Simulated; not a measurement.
AlFe:
```yaml
crystal:
  lattice:
    - [2.87434, 0.00000, 0.00000]
    - [0.00000, 2.87434, 0.00000]
    - [0.00000, 0.00000, 2.87434]
  atoms:
    - { symbol: Al, position: [0.00000, 0.00000, 0.00000] }
    - { symbol: Fe, position: [0.50000, 0.50000, 0.50000] }
```

Relaxed with DFT-PBE with PAW potentials. Indices refer to the conventional cell of Pm-3m, a = 2.874 Å, b = 2.874 Å, c = 2.874 Å, α = 90.00°, β = 90.00°, γ = 90.00°.

Question: Simulate the powder diffraction pattern (Cu Kα, λ = 1.54184 Å; lines above 1 %) up to 2θ = 90°.

Answer: Simulated powder pattern, Cu Kα, λ = 1.54184 Å (kinematic, ideal powder, no thermal factors, no anomalous dispersion; the 30 strongest lines at most, above 1 %, up to 2θ = 90°):

| 2θ (°) | d (Å) | I/Imax (%) | hkl |
|---|---|---|---|
| 31.12 | 2.874 | 20 | (100) |
| 44.58 | 2.032 | 100 | (110) |
| 55.36 | 1.659 | 4.4 | (111) |
| 64.88 | 1.437 | 15 | (200) |
| 73.70 | 1.285 | 4.8 | (210) |
| 82.14 | 1.173 | 29 | (211) |

The cell was relaxed with PBE under the symmetry of its start. Magnetic state: the run started spin-polarised and ended ferromagnetic, an order chosen from 4 collinear starts compared on coarse meshes (ties went to the first, and starts can fall back to one state), not a proven ground state.

Potentials: the later of the program's two PAW sets.
